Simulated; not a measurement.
## Bi2Te3, one structure, two calculations

Cell: a COD entry whose atoms were relaxed with PBE, the cell held.

```
Bi Te
1.0
     2.19300    1.26613   10.16567
    -2.19300    1.26613   10.16567
     0.00000   -2.53226   10.16567
Bi Te
2 3
Direct
  0.39998 0.39998 0.39998
  0.60002 0.60002 0.60002
  0.00000 0.00000 0.00000
  0.20979 0.20979 0.20979
  0.79021 0.79021 0.79021
```

Atom numbers follow the list; atoms alike are taken as one site, whose name carries the number of the first.

First run. Computed with an electronic-structure code: DFT, PBE, plane waves and PAW, scalar-relativistic, 420 eV cutoff, Γ-centred 12×12×12 k-points, Fermi–Dirac smearing 0.02 eV.

```tsv
site	atom	V_zz (10²¹ V/m²)	η
Bi	1	2.91	0.00
Te3	3	9.92	0.00
Te4	4	-0.19	0.00
```

Second run. The same atoms and settings, except that the functional is r2SCAN and the cutoff is 500 eV.

(1) What does the second run give?

Answers

(1) 

| site | atom | V_zz | η | change of V_zz |
| --- | --- | --- | --- | --- |
| Bi | 1 | 3.43 | 0.00 | +0.52 |
| Te3 | 3 | 10.05 | 0.00 | +0.13 |
| Te4 | 4 | -1.33 | 0.00 | -1.14 |

The largest change of V_zz is on Te4, from -0.19 to -1.33. In per cent, |V_zz| changes by +18 on Bi, +1 on Te (all sites that start above 0.5).

Spin–orbit coupling is left out, which by the program's warning shifts gradients at and beside heavy atoms such as Bi by some per cent, and by up to a factor of two.
For the first run: With a gap of 0.3 eV on this mesh, the gradients can still move by some per cent as the k-mesh gets denser.

Two timed runs behind this (inputs of 5 atoms) took 3.2 min of wall time each, on one thread of Intel Xeon Platinum 8259CL (Skylake/Cascade Lake). Launch command: `dft run input.yaml --threads 1 --pin off --max-ram 3072MiB --backend cpu --events-out ev --progress --plain --runs-dir out`. The hosts were shared, and the program was a development build.
